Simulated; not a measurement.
## NaAl2Rh3: balancing the decomposition

Computed with DFT PBE, scalar-relativistic, plane waves, PAW. All cells share a 420 eV cutoff and Γ-centred k meshes spaced at most about 0.3 Å⁻¹ (about 0.25 or finer for metals, 2π included). No spin polarisation.

Energies over the elements count from the elements' standard structures at the same level, with no fitted energy shifts.

Temperature and zero-point effects are left out.

A trial structure of NaAl2Rh3 (reached from: LaCu3Ni2 type (P6/mmm); relaxed: space group P6/mmm (No. 191), a = 5.570 Å, c = 3.841 Å) has a formation energy of -0.383 eV/atom. At its composition the lowest mixture among the elements and 4 reference phases computed alike (others may be missing) consists of these:

```json
{"phase": "Na (solid)", "source": "element", "ΔE_f (eV/atom)": "-0.001"}
{"phase": "Rh (solid)", "source": "element", "ΔE_f (eV/atom)": "-0.001"}
{"phase": "AlRh (Pm-3m)", "source": "Materials Project", "ΔE_f (eV/atom)": "-1.076"}
```

The lowest database cells of Na (-0.001) and Rh (-0.001) lie slightly below the reference, hence the non-zero entries.

Q: Write the balanced decomposition and find its energy per atom, per formula unit and per mole of formula units.

A: Balancing Na, Al and Rh gives NaAl2Rh3 → Na + Rh + 2 AlRh. The left side holds 6 atoms, and the products take 1/6 (Na), 1/6 (Rh) and 4/6 (AlRh) of them. The mixture therefore lies at 1/6 × (-0.001) + 1/6 × (-0.001) + 4/6 × (-1.076) = -0.718 eV/atom. The reaction energy is -0.718 − (-0.383) = -0.335 eV/atom. Times 6 atoms that is -2.010 eV per NaAl2Rh3, and times 96.485 it is -194 kJ per mole of NaAl2Rh3. Decomposition is downhill, so the trial structure is unstable against this mixture.
